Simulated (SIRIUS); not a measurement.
SIRIUS run on GaSb (F-43m, 8 atoms in the cell; from Materials Project mp-1156, changed as shown): self-consistent single point.

Computed with PBEsol, GBRV PBEsol ultrasoft pseudopotentials (plane waves; SIRIUS).

The change in words: lattice scaled by 0.98. Reference geometry (F-43m):
```
CELL_PARAMETERS angstrom
      6.23847     0.00000     0.00000
      0.00000     6.23847     0.00000
      0.00000     0.00000     6.23847
ATOMIC_POSITIONS crystal
  Ga 0.00000 0.00000 0.00000
  Ga 0.00000 0.50000 0.50000
  Ga 0.50000 0.00000 0.50000
  Ga 0.50000 0.50000 0.00000
  Sb 0.25000 0.25000 0.25000
  Sb 0.25000 0.75000 0.75000
  Sb 0.75000 0.25000 0.75000
  Sb 0.75000 0.75000 0.25000
```

Reference input (self-consistent single point, DFT, PBEsol, plane waves, GBRV PBEsol ultrasoft pseudopotentials): parameters.ngridk = 4 4 4; parameters.xc_functionals = [XC_GGA_X_PBE_SOL, XC_GGA_C_PBE_SOL]; parameters.gk_cutoff = 6.325 1/bohr; parameters.pw_cutoff = 14.143 1/bohr; parameters.smearing = fermi_dirac; parameters.smearing_width = 0.00367493 Ha; potentials = GBRV PBEsol ultrasoft pseudopotentials; parameters.electronic_structure_method = pseudopotential; parameters.num_bands = 82; parameters.num_mag_dims = 0; parameters.num_dft_iter = 100; parameters.energy_tol = 1e-07 Ha. This run's input differs from it in these lines:

```diff
@@ -32,5 +32,5 @@
     "lattice_vectors": [
-      [11.7890072956, 0.0, 0.0],
-      [0.0, 11.7890072956, 0.0],
-      [0.0, 0.0, 11.7890072956]
+      [11.5532280568, 0.0, 0.0],
+      [0.0, 11.5532280568, 0.0],
+      [0.0, 0.0, 11.5532280568]
     ],
@@ -45,11 +45,11 @@
         [0.0, 0.0, 0.0],
-        [0.0, 3.119237, 3.119237],
-        [3.119237, 0.0, 3.119237],
-        [3.119237, 3.119237, 0.0]
+        [0.0, 3.0568525, 3.0568525],
+        [3.0568525, 0.0, 3.0568525],
+        [3.0568525, 3.0568525, 0.0]
       ],
       "Sb": [
-        [1.5596185, 1.5596185, 1.5596185],
-        [1.5596185, 4.6788555, 4.6788555],
-        [4.6788555, 1.5596185, 4.6788555],
-        [4.6788555, 4.6788555, 1.5596185]
+        [1.52842625, 1.52842625, 1.52842625],
+        [1.52842625, 4.58527875, 4.58527875],
+        [4.58527875, 1.52842625, 4.58527875],
+        [4.58527875, 4.58527875, 1.52842625]
       ]
```

The program printed (abridged):

```
[find] density tolerance         : 1e-06
[find] total energy tolerance    : 1e-07
[find] iter_solver_tol (initial) : 0.01
[find] iter_solver_tol (target)  : 1e-13
[find] num_dft_iter              : 100
Charges and magnetic moments
--------------------------------------------------------------------------------
total charge          : 136.000000
[find] | SCF iteration   0 out of 100|
[diagonalize] iterative solver tolerance (occupied, empty): 0.01 0.01
[diagonalize] average number of iterations: 4.3
[find] Charges and magnetic moments
[find] total charge          : 136.000000
[find] Energy
   [... lines left out ...]

[find] Charges and magnetic moments
[find] total charge          : 136.000000
[find] Energy
[find] smearing (-TS)                 :      -0.00053555
[find] Total energy                   :   -1199.21317926 (Ha),   -2398.42635851 (Ry)
[find] Free energy (E-TS)             :   -1199.21371481 (Ha),   -2398.42742961 (Ry)
[find] band gap (eV)                  :       0.00000000
[find] Efermi                         :       0.30283919
[find] iteration : 27, RMS (target) : 8.2426e-07 (1.0000e-06) , energy difference (target) : 8.2764e-10 (1.0000e-07)
[find] bands are converged : true
[find] iterative solver converged : true
[find] converged after 28 SCF iterations!
[find] Charges and magnetic moments
[find] total charge          : 136.000000
[find] Energy
[find] smearing (-TS)                 :      -0.00053555
[find] Total energy                   :   -1199.21317926 (Ha),   -2398.42635851 (Ry)
[find] Free energy (E-TS)             :   -1199.21371481 (Ha),   -2398.42742961 (Ry)
[find] band gap (eV)                  :       0.00000000
[find] Efermi                         :       0.30283919
[ground_state] === stress tensor components [kbar] ===
[ground_state] === stress_total ===
[ground_state]     3.004295    0.000000   -0.000000
[ground_state]     0.000000    3.004295   -0.000000
[ground_state]    -0.000000   -0.000000    3.004295
[ground_state] ==== total Forces in Ha/bohr =====
[ground_state] atom:    0, force:       0.0000000     -0.0000000      0.0000000
   [... zero for the other atoms too ...]
```

The run converged in 28 iterations. SIRIUS prints the stress tensor with tension positive. Against the reference run the free energy drops by 15.3 meV/atom and the pressure goes from -2.97 to -0.30 GPa.

The structure comes from a collection of computed structures, made at another level of theory; the collection holds predicted forms beside known ones. Its lattice was then scaled. No clean gap shows at this smearing width and mesh (spacing up to 0.26 Å⁻¹); the mesh is coarse for partly filled bands, so the values carry mesh errors. Semi-local functionals can close small gaps.

Cost on one core: roughly 2.5 core-minutes.
